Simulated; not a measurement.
# Property card for two-dimensional Nb2NTe2

Nb2NTe2:
```yaml
crystal:
  lattice:
    - [3.43243, 0.00000, 0.00000]
    - [-1.71621, 2.97257, 0.00000]
    - [0.00000, 0.00000, 39.00000]
  atoms:
    - { symbol: Te, position: [0.33333, 0.66667, 0.42123] }
    - { symbol: Nb, position: [0.66667, 0.33333, 0.47355] }
    - { symbol: N, position: [0.00000, 0.00000, 0.50000] }
    - { symbol: Nb, position: [0.33333, 0.66667, 0.52645] }
    - { symbol: Te, position: [0.66667, 0.33333, 0.57877] }
```
The layer is periodic in x and y and isolated along z.

Method: the unnamed program at the r²SCAN+D4 level (PAW). Lattice and atoms are relaxed at this level; other levels are named.

### Structure

```yaml
In-plane lattice: a = 3.432 Å
distance_between_the_outermost_nuclei: 6.14 Å
```

### Electronic structure

```yaml
electronic_character: metallic
work_function: 4.25 eV
Gap with spin–orbit coupling: none
```

### Charges

```yaml
bader_charges: Te -0.54, Nb +1.40, N -1.72 e
```

Space group P-3m1 (M2XT2 MXene (fcc sites)-type). The layer was typed in or built on a layer type; whether it exists free-standing was not checked. Symmetry was held in the r²SCAN+D4 relaxation; its stability against distortions is not shown here. The workflow began spin-polarised and lost its moments. Scalar-relativistic: spin–orbit coupling is off unless named, which matters more the heavier the elements.

Potentials: the later of the program's two PAW sets.
